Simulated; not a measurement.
The relaxed structure here is a generated cell of Zr2Ge: the first start was made by a random draw of sites in a space group, and the end was not matched to a known phase here, so it may be hypothetical.

One stationary structure of Zr$_{2}$Ge. Space group P-6m2 (No. 187). Method: r2SCAN (plane waves to 500 eV, PAW, scalar-relativistic).

```xyz
3
Lattice="3.0903 0.0000 0.0000 -1.5451 2.6763 0.0000 0.0000 0.0000 7.6406" Properties=species:S:1:pos:R:3 pbc="T T T"
Ge     0.0000     0.0000     0.0000
Zr     1.5451     0.8921     2.2836
Zr     1.5451     0.8921     5.3570
```

- Volume per atom = 21.06 Å³
- Band gap = zero (metallic)
- Density of states at the Fermi level = about 0.51 states/eV/atom (0.05 eV Fermi–Dirac broadening, 17×17×6 k-mesh)
- Shortest distances = Ge–Zr 2.90 Å; Zr–Zr 3.07 Å; Ge–Ge 3.09 Å
- k-mesh = 17×17×6

Band energies at high-symmetry points (eV from the Fermi level; labels of this space group; no spin-orbit coupling; degenerate levels are listed once), from −5 eV up to 1.1 eV:

```json
[
 {"point": "Γ", "energies": "-4.93 -4.09 -1.13 -0.82"},
 {"point": "M", "energies": "-2.84 -2.10 -1.45 -1.15"},
 {"point": "K", "energies": "-3.57 -3.34 -2.12 -0.77 -0.69 0.04"},
 {"point": "A", "energies": "-2.76 -1.49 -1.09"},
 {"point": "L", "energies": "-4.91 -3.34 -2.39 -1.62 0.20 0.55"},
 {"point": "H", "energies": "-3.47 -3.06 -2.28 -0.90 -0.75 -0.03 0.69"}
]
```

The calculation was run without spin polarisation, so magnetic order was not tested.

The run could not lose the symmetry of its start: the end is stationary, and may be a saddle point rather than a minimum.
